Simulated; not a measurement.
**Polymorphs of TiBr2F**

Computed with an electronic-structure code, DFT PBE, scalar-relativistic, plane waves, PAW. Settings: cutoff 420 eV, Γ-centred meshes spaced at most about 0.3 Å⁻¹, and about 0.25 Å⁻¹ or finer for metals (2π included), Gaussian smearing. Spin is collinear in cells that carry moments; the others ran without spin or lost their moments.

The zero of energy is the elements' standard structures at the same level (F₂ as a molecule); no fitted shifts are applied. The references include crystalline Br.

Temperature and zero-point effects are left out. The comparison covers the computed candidates alone. In such compounds of Ti a zero gap at this level may well be an artefact, since no Hubbard U is applied. In P6/mmm at 27.3 Å³/atom an odd number of electrons in the primitive cell allows no gap without spin; a larger cell or a magnetic state could open one. The reference form of Br is held partly by dispersion forces, which this level lacks. The magnetic state reached may not be the lowest.

Invented guesses were relaxed alike, and ends that match in structure, energy and magnetic state were merged. ΔE counts from the first row. Coordination counts Br or F atoms around Ti (for each partner element, those within 1.25 times its shortest distance or 1.15 times the sum of covalent radii, where it is the nearest in units of that sum or under 1.3; a plus sign parts groups by distance over the sum of covalent radii). The ends were matched against large subsets of the Crystallography Open Database and the Materials Project, so a missing match doesn't prove that a structure is unreported.

| # | reached from | type and space group | atoms | Å³/atom | coordination | ΔE (meV/atom) | gap on mesh (eV) | moments | in databases |
| --- | --- | --- | --- | --- | --- | --- | --- | --- | --- |
| 1 | random cell | P6/mmm (No. 191) | 4 | 21.8 | Ti 2+6 | 0 | 0.00 | parallel, 0.8 μB | no match |
| 2 | LiSmSe2 type (P4/mmm) | P4/mmm (No. 123) | 4 | 20.8 | Ti 2+4 | 856 | 0.00 | parallel, 1.3 μB | no match |
| 3 | random cell | P6/mmm (No. 191) | 4 | 27.3 | Ti 2 | 1271 | 0.00 | none | no match |

The lowest: Space group P6/mmm (No. 191), hexagonal, a = 5.063 Å, c = 3.929 Å. Ti has 2 F at 1.96 Å and 6 Br at 2.92 Å; Br is surrounded by 3 Br at 2.92 Å and 3 Ti at 2.92 Å; F has 2 Ti at 1.96 Å. Its energy over the elements is −1.52 eV/atom. Whether it is stable depends on the other phases of the system, which aren't compared here. An observed structure of this formula, if there is one, may be missing.

```
Ti Br F
1.0
     5.06260    0.00000    0.00000
    -2.53130    4.38434    0.00000
     0.00000    0.00000    3.92866
Ti Br F
1 2 1
Cartesian
  0.0000 0.0000 1.9643
  2.5313 1.4614 1.9643
  0.0000 2.9229 1.9643
  0.0000 0.0000 0.0000
```

The second: Space group P4/mmm (No. 123), tetragonal, a = 4.098 Å, c = 4.949 Å. Around Ti lie 2 Br at 2.47 Å and 4 Br at 2.90 Å; Br on its first site is surrounded by 2 Ti at 2.47 Å and 4 F at 2.90 Å; Br on its second site has 2 F at 2.47 Å and 4 Ti at 2.90 Å; around F lie 2 Br at 2.47 Å and 4 Br at 2.90 Å. Counting Br or F atoms around Ti, the first has Ti 2+6 and the second has Ti 2+4. Cells relaxed within their symmetry can be saddle points.

```
Ti Br F
1.0
     4.09838    0.00000    0.00000
     0.00000    4.09838    0.00000
     0.00000    0.00000    4.94858
Ti Br F
1 2 1
Direct
  0.00000 0.00000 0.00000
  0.00000 0.00000 0.50000
  0.50000 0.50000 0.00000
  0.50000 0.50000 0.50000
```

Some structure types and database cells were kept out of the candidates from the start, so a known form may be missing.
